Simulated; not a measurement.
C:
```cif
data_C8
_chemical_formula_sum 'C8'
_space_group_name_H-M_alt 'P 1'
_space_group_IT_number 1
_cell_length_a 4.87670
_cell_length_b 4.87670
_cell_length_c 4.87670
_cell_angle_alpha 120.015
_cell_angle_beta 73.568
_cell_angle_gamma 141.503
loop_
_space_group_symop_operation_xyz
  'x, y, z'
loop_
_atom_site_label
_atom_site_type_symbol
_atom_site_fract_x
_atom_site_fract_y
_atom_site_fract_z
_atom_site_occupancy
C1 C 0.41155 0.00000 0.91155 1
C2 C 0.58845 0.50000 0.58845 1
C3 C 0.58845 0.00000 0.08845 1
C4 C 0.41155 0.50000 0.41155 1
C5 C 0.44881 0.87563 0.57317 1
C6 C 0.80246 0.87563 0.92683 1
C7 C 0.55119 0.12437 0.42683 1
C8 C 0.19754 0.12437 0.07317 1
```

Relaxed with PBEsol.

### Question
Decompose the optical modes at the zone centre into irreducible representations, and say which are infrared and Raman allowed.

### Answer
Point group mmm: Γ_opt = 3Ag + 2Au + 3B1g + 3B1u + 2B2g + 2B2u + 4B3g + 2B3u. Infrared: B1u, B2u, B3u. Raman: Ag, B1g, B2g, B3g.

### Question
Assign frequencies (DFPT, PBEsol (plane waves, PAW)).

### Answer
B3g 418, B3u 431, B2u 518, B1g 548, B1u 564, Au 578, Ag 614, B1g 698, B1u 701, B3g 793, Au 1155, B2u 1198, B2g 1209, B1u 1253, B3g 1253, B3u 1290, B2g 1364, Ag 1404, B3g 1429, B1g 1436, Ag 1464 cm⁻¹.

Subscripts of B labels follow the axes of the standard setting.

Space group Imma. The start of the workflow was typed in or built on a structure type; neither database checked (COD, Materials Project) lists it. It is not the phase usual at ambient conditions (space group No. 194, 227). The PBEsol relaxation kept the symmetry of its start; of distortions, only those at the zone centre were tested. As this level gives no gap, phonon frequencies hold no LO–TO term and depend on the k-mesh and smearing (Fermi–Dirac, 0.1 eV here).

Potentials: the earlier of the program's two PAW sets. The files were generated under PBE; for other functionals the program regenerates the frozen cores, and for LDA and PBEsol the local potential too.
